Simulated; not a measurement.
LiBr (rock salt, space group No. 225) at seven volumes, PBEsol in a plane-wave PAW code, scaled uniformly. One row is withheld.

```tsv
V (Å³/atom)	P (GPa)	gap on the k-mesh (eV)
18.021	?	?
18.615	2.04	5.29
19.209	0.94	5.13
19.804	0.00	4.98
20.398	-0.80	4.85
20.992	-1.48	4.73
21.586	-2.06	4.62
```

Problem. Fit the shown pressures and predict the withheld one.

Solution. P = (3/2)B₀(x^(7/2) − x^(5/2))[1 + (3/4)(B′ − 4)(x − 1)] with x = (V₀/V)^(2/3). Least squares on the six rows gives V₀ = 19.804 Å³/atom, B₀ = 28.8 GPa, B′ = 4.34. At V = 18.021, x = 1.0649 and P = 3.34 GPa. The run itself gave 3.35 GPa.

Problem. Do the same for the gap.

Solution. A parabola in y = ln(V/V₀) gives E_g = 4.98 + (-4.6)y + (5)y² eV; at y = -0.0943 the fit, with its coefficients unrounded, gives 5.47 eV. The run gave 5.46 eV.

Space group Fm-3m (rock salt). The cell was relaxed with PBEsol under the symmetry of its start. Spin–orbit coupling is left out wherever it is not named.

Potentials: the later of the program's two PAW sets.
